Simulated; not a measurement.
A starting guess for ReS$_{2}$:

```yaml
crystal:
  lattice:
    - [3.18376, 0.00000, 0.00000]
    - [-1.59188, 2.75722, 0.00000]
    - [0.00000, 0.00000, 12.38352]
  atoms:
    - { symbol: Re, position: [0.33333, 0.66667, 0.25000] }
    - { symbol: Re, position: [0.66667, 0.33333, 0.75000] }
    - { symbol: S, position: [0.33333, 0.66667, 0.62750] }
    - { symbol: S, position: [0.66667, 0.33333, 0.12750] }
    - { symbol: S, position: [0.66667, 0.33333, 0.37250] }
    - { symbol: S, position: [0.33333, 0.66667, 0.87250] }
```

### Question
What pressure and largest force component does PBE (plane waves, PAW) find here?

### Answer
4.4 GPa and 0.36 eV/Å.

### Question
Cell and atoms are relaxed under the start's symmetry. What changes?

### Answer
The volume grows by 22.1 % and the energy changes by -20 meV/atom; space group P6_3/mmc. Structure at the end of this first relaxation, on a coarse k-mesh:
```yaml
crystal:
  lattice:
    - [3.31584, 0.00000, 0.00000]
    - [-1.65792, 2.87160, 0.00000]
    - [0.00000, 0.00000, 13.93685]
  atoms:
    - { symbol: Re, position: [0.33333, 0.66667, 0.25000] }
    - { symbol: Re, position: [0.66667, 0.33333, 0.75000] }
    - { symbol: S, position: [0.33333, 0.66667, 0.64665] }
    - { symbol: S, position: [0.66667, 0.33333, 0.14665] }
    - { symbol: S, position: [0.66667, 0.33333, 0.35335] }
    - { symbol: S, position: [0.33333, 0.66667, 0.85335] }
```

The cell is a constructed one: a structure type filled with these elements; neither database checked (COD, Materials Project) lists it. Its standing as an ambient phase is unchecked. Symmetry was held in the PBE relaxation; its stability against distortions is not shown here. No spin polarisation was allowed. A crystal of weakly bound layers computed without a dispersion correction: the cell and the soft elastic constants depend strongly on that. Scalar-relativistic: spin–orbit coupling is off unless named, which matters more the heavier the elements.

Potentials: the later of the program's two PAW sets.
